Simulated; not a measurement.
SnO₂ (rutile, P4_2/mnm) under volume change, the unnamed program at the PBEsol level (PAW), shape and atoms relaxed at each volume.

```json
[
 {"V (Å³/atom)": "11.075", "E − E(relaxed) (meV/atom)": "69.7", "P (GPa)": "22.39", "gap on the k-mesh (eV)": "1.98"},
 {"V (Å³/atom)": "11.440", "E − E(relaxed) (meV/atom)": "29.0", "P (GPa)": "13.56", "gap on the k-mesh (eV)": "1.59"},
 {"V (Å³/atom)": "11.805", "E − E(relaxed) (meV/atom)": "6.8", "P (GPa)": "6.16", "gap on the k-mesh (eV)": "1.24"},
 {"V (Å³/atom)": "12.171", "E − E(relaxed) (meV/atom)": "0.0", "P (GPa)": "0.00", "gap on the k-mesh (eV)": "0.92"},
 {"V (Å³/atom)": "12.536", "E − E(relaxed) (meV/atom)": "6.0", "P (GPa)": "-5.09", "gap on the k-mesh (eV)": "0.64"},
 {"V (Å³/atom)": "12.901", "E − E(relaxed) (meV/atom)": "22.4", "P (GPa)": "-9.21", "gap on the k-mesh (eV)": "0.40"},
 {"V (Å³/atom)": "13.266", "E − E(relaxed) (meV/atom)": "47.3", "P (GPa)": "-12.49", "gap on the k-mesh (eV)": "0.20"}
]
```

### Question
What does a third-order Birch–Murnaghan fit give for V₀, B₀ and B′?

### Answer
V₀ = 12.17 Å³/atom, B₀ = 184 GPa, B′ = 5.4.

### Question
How does the gap respond to pressure near equilibrium?

### Answer
dE_g/d ln V ≈ -9.8 eV, so dE_g/dP = −(dE_g/d ln V)/B₀ ≈ 53 meV/GPa (for the gap sampled on this mesh).

The cell was relaxed with PBEsol under the symmetry of its start. Spin–orbit coupling is left out wherever it is not named.

Potentials: the earlier of the program's two PAW sets. The files were generated under PBE; for other functionals the program regenerates the frozen cores, and for LDA and PBEsol the local potential too.
